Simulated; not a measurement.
KNbO₃:
```xyz
5
Lattice="4.0265 0.0000 0.0000 0.0000 4.0265 0.0000 0.0000 0.0000 4.0265" Properties=species:S:1:pos:R:3 pbc="T T T"
K      2.0132     2.0132     2.0132
Nb     0.0000     0.0000     0.0000
O      0.0000     2.0132     0.0000
O      2.0132     0.0000     0.0000
O      0.0000     0.0000     2.0132
```

Tensor components refer to the Cartesian frame of this cell.

Question: Give the high-frequency dielectric tensor and the Born effective charge tensors of the independent atoms from DFPT, PBE (plane waves, PAW).

Answer: 
ε∞:
```
6.46  0.00  0.00
0.00  6.46  0.00
0.00  0.00  6.46
```
Z* of atom 1 (K), rows: field, columns: displacement, in e:
```
1.14  0.00  0.00
0.00  1.14  0.00
0.00  0.00  1.14
```
Z* of atom 2 (Nb), rows: field, columns: displacement, in e:
```
9.67  0.00  0.00
0.00  9.67  0.00
0.00  0.00  9.67
```
Z* of atom 3 (O), rows: field, columns: displacement, in e:
```
-1.72   0.00   0.00
 0.00  -7.36   0.00
 0.00   0.00  -1.72
```

Static charges for comparison (Bader): K1 +0.82, Nb2 +2.75, O3 -1.19 e. Born charges measure polarisation by displacement and can exceed these by far.

Space group Pm-3m (cubic perovskite). This is a known high-temperature phase of the composition, computed here at zero pressure and temperature. Symmetry was held in the PBE relaxation. At this level the phase is dynamically unstable (imaginary phonons). No spin polarisation was allowed. Spin–orbit coupling is left out wherever it is not named.

Potentials: the later of the program's two PAW sets.
